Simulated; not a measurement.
PdS2:
```cif
data_Pd4S8
_chemical_formula_sum 'Pd4 S8'
_space_group_name_H-M_alt 'Pbca'
_space_group_IT_number 61
_space_group_name_Hall '-P 2ac 2ab'
_cell_length_a 5.49303
_cell_length_b 5.58612
_cell_length_c 8.80410
_cell_angle_alpha 90.000
_cell_angle_beta 90.000
_cell_angle_gamma 90.000
loop_
_atom_site_label
_atom_site_type_symbol
_atom_site_symmetry_multiplicity
_atom_site_Wyckoff_symbol
_atom_site_fract_x
_atom_site_fract_y
_atom_site_fract_z
_atom_site_occupancy
Pd1 Pd 4 a 0.00000 0.00000 0.00000 1
S1 S 8 c 0.10529 0.11150 0.42863 1
```

Relaxed with DFT-PBE with PAW potentials. Indices refer to the conventional cell of Pbca, a = 5.493 Å, b = 5.586 Å, c = 8.804 Å, α = 90.00°, β = 90.00°, γ = 90.00°.

Problem. Simulate the powder diffraction pattern (Co Kα, λ = 1.79026 Å; lines above 1 %) up to 2θ = 90°.

Solution. Simulated powder pattern, Co Kα, λ = 1.79026 Å (kinematic, ideal powder, no thermal factors, no anomalous dispersion; the 30 strongest lines at most, above 1 %, up to 2θ = 90°):

```json
[
 {"2θ (°)": "23.47", "d (Å)": "4.402", "I/Imax (%)": "100", "hkl": "(002)"},
 {"2θ (°)": "28.97", "d (Å)": "3.579", "I/Imax (%)": "52", "hkl": "(111)"},
 {"2θ (°)": "30.21", "d (Å)": "3.435", "I/Imax (%)": "4.9", "hkl": "(102)"},
 {"2θ (°)": "35.63", "d (Å)": "2.926", "I/Imax (%)": "4.2", "hkl": "(112)"},
 {"2θ (°)": "37.38", "d (Å)": "2.793", "I/Imax (%)": "19", "hkl": "(020)"},
 {"2θ (°)": "38.04", "d (Å)": "2.747", "I/Imax (%)": "19", "hkl": "(200)"},
 {"2θ (°)": "39.29", "d (Å)": "2.662", "I/Imax (%)": "1.8", "hkl": "(021)"},
 {"2θ (°)": "42.59", "d (Å)": "2.465", "I/Imax (%)": "3.0", "hkl": "(210)"},
 {"2θ (°)": "43.88", "d (Å)": "2.396", "I/Imax (%)": "4.1", "hkl": "(121)"},
 {"2θ (°)": "44.61", "d (Å)": "2.358", "I/Imax (%)": "21", "hkl": "(022)"},
 {"2θ (°)": "44.81", "d (Å)": "2.349", "I/Imax (%)": "31", "hkl": "(113)"},
 {"2θ (°)": "45.18", "d (Å)": "2.330", "I/Imax (%)": "21", "hkl": "(202)"},
 {"2θ (°)": "47.99", "d (Å)": "2.201", "I/Imax (%)": "5.7", "hkl": "(004)"},
 {"2θ (°)": "52.52", "d (Å)": "2.023", "I/Imax (%)": "3.6", "hkl": "(023)"},
 {"2θ (°)": "54.40", "d (Å)": "1.958", "I/Imax (%)": "11", "hkl": "(220)"},
 {"2θ (°)": "55.62", "d (Å)": "1.919", "I/Imax (%)": "1.6", "hkl": "(114)"},
 {"2θ (°)": "56.62", "d (Å)": "1.887", "I/Imax (%)": "3.2", "hkl": "(213)"},
 {"2θ (°)": "60.04", "d (Å)": "1.789", "I/Imax (%)": "16", "hkl": "(222)"},
 {"2θ (°)": "62.35", "d (Å)": "1.729", "I/Imax (%)": "20", "hkl": "(131)"},
 {"2θ (°)": "62.37", "d (Å)": "1.729", "I/Imax (%)": "6.5", "hkl": "(024)"},
 {"2θ (°)": "62.82", "d (Å)": "1.718", "I/Imax (%)": "6.2", "hkl": "(204)"},
 {"2θ (°)": "63.26", "d (Å)": "1.707", "I/Imax (%)": "17", "hkl": "(311)"},
 {"2θ (°)": "67.75", "d (Å)": "1.606", "I/Imax (%)": "16", "hkl": "(115)"},
 {"2θ (°)": "72.62", "d (Å)": "1.512", "I/Imax (%)": "9.5", "hkl": "(133)"},
 {"2θ (°)": "72.79", "d (Å)": "1.509", "I/Imax (%)": "1.9", "hkl": "(321)"},
 {"2θ (°)": "73.47", "d (Å)": "1.497", "I/Imax (%)": "9.0", "hkl": "(313)"},
 {"2θ (°)": "75.44", "d (Å)": "1.463", "I/Imax (%)": "7.6", "hkl": "(224)"},
 {"2θ (°)": "87.12", "d (Å)": "1.299", "I/Imax (%)": "2.3", "hkl": "(026)"},
 {"2θ (°)": "87.52", "d (Å)": "1.294", "I/Imax (%)": "2.1", "hkl": "(206)"},
 {"2θ (°)": "87.76", "d (Å)": "1.291", "I/Imax (%)": "4.3", "hkl": "(331)"}
]
```

The first step of the workflow began from a Materials Project structure, measured or hypothetical; the Crystallography Open Database files this formula in space group No. 61, but the cells were not matched. Whether it is the stable phase at ambient conditions was not checked. Symmetry was held in the PBE relaxation; whether a distortion lowers the energy is not shown. No spin polarisation was allowed. The volume lies over 15 % above that of the usual cell of this phase: another minimum, or an error of the functional. A crystal of weakly bound layers computed without a dispersion correction: the cell and the soft elastic constants depend strongly on that.

Potentials: the earlier of the program's two PAW sets.
